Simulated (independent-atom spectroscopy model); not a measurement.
## Angle-resolved photoemission from 0.34 nm NiO on Si

Simulated: angle-resolved photoelectron peak ratio of a uniform film on a substrate, with effective attenuation lengths from TPP-2M inelastic mean free paths (nominal band gaps) corrected for elastic scattering by the single-scattering albedo, Dirac-Hartree-Slater cross sections, magic-angle geometry in the dipole approximation. Angles are from the surface normal. Film NiO (6.4 g/cm³) on Si (2.33 g/cm³), photon energy 1253.6 eV, peaks Ni 2p3/2 (film) and Si 2s (substrate).

Attenuation lengths: 0.719 nm for the film peak in the film, 1.66 nm for the substrate peak in the film and 2.33 nm in the substrate.

The ratio is R = R∞·[1 − exp(−d/(L_f cos θ))]/exp(−d/(L_s cos θ)), with L_f and L_s the first two lengths and R∞ = 5.032 the ratio of the bulk signals, which holds the third.

```csv
emission angle (°),film/substrate ratio
0,2.33
10,2.36
20,2.47
30,2.68
40,3.03
45,3.28
50,3.61
55,4.04
```
